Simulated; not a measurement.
VN:
Space group P-43m (No. 215); a = b = c = 4.072 Å, α = β = γ = 90.00°

```
atom  site  symmetry       x       y       z
----  ----  --------  ------  ------  ------
V       4e       .3m  0.2320  0.2320  0.2320
N       4e       .3m  0.7397  0.7397  0.7397
```

Relaxed with PBEsol.

Decompose the optical modes at the zone centre into irreducible representations, and say which are infrared and Raman allowed.

Point group -43m: Γ_opt = 2A1 + 2E + 2T1 + 3T2. Infrared: T2. Raman: A1, E, T2.

Assign frequencies (DFPT, the unnamed program at the PBEsol level (PAW)).

T1 137, T2 146, E 204, A1 243, T2 417, T1 511, T2 543, E 561, A1 606 cm⁻¹.

The start of the workflow was typed in or built on a structure type; neither database checked (COD, Materials Project) lists it. It is not the phase usual at ambient conditions (space group No. 225). The PBEsol relaxation kept the symmetry of its start; of distortions, only those at the zone centre were tested. The workflow began spin-polarised and lost its moments. As this level gives no gap, phonon frequencies hold no LO–TO term and depend on the k-mesh and smearing (Fermi–Dirac, 0.1 eV here).

Potentials: the earlier of the program's two PAW sets. The files were generated under PBE; for other functionals the program regenerates the frozen cores, and for LDA and PBEsol the local potential too.
